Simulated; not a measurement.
An input:

Input:
```yaml
crystal:
  lattice:
    - [4.0648, 0.0, 0.0]
    - [0.0, 4.0648, 0.0]
    - [0.0, 0.0, 4.0648]
  atoms:
    - { symbol: Sc, position: [0.0, 0.0, 0.0] }
    - { symbol: Pd, position: [0.0, 0.5, 0.5] }
    - { symbol: Pd, position: [0.5, 0.0, 0.5] }
    - { symbol: Pd, position: [0.5, 0.5, 0.0] }
    - { symbol: C, position: [0.5, 0.5, 0.5] }
kpoints:
  mp_grid: { grid: [6, 6, 6] }
hamiltonian:
  xc: r2scan
  pseudopotentials: { paw: { folder: ./paw }, kind: paw }
scf:
  occupations: { method: gaussian, width: 0.05 }
relax:
  f_tol: 0.02
  max_steps: 150
  cell: {}
output: { eigenvalues: true }
```

Task: How many symmetry operations and irreducible k-points will the run report?

Result: 48 operations, 20 of 216 k-points.

Task: With a cutoff of 500 eV, how many plane waves at Γ?

Result: 1743.

It took around 70 core-seconds (rough) on shared server cores.

Space group Pm-3m (anti-perovskite). The start of the workflow was typed in or built on a structure type; neither database checked (COD, Materials Project) lists it. Its standing as an ambient phase is unchecked. The r²SCAN relaxation kept the symmetry of its start; its stability against distortions is not shown here. No spin polarisation was allowed.

Potentials: the earlier of the program's two PAW sets. The files were generated under PBE; for other functionals the program regenerates the frozen cores, and for LDA and PBEsol the local potential too.

The program is a plane-wave DFT code.
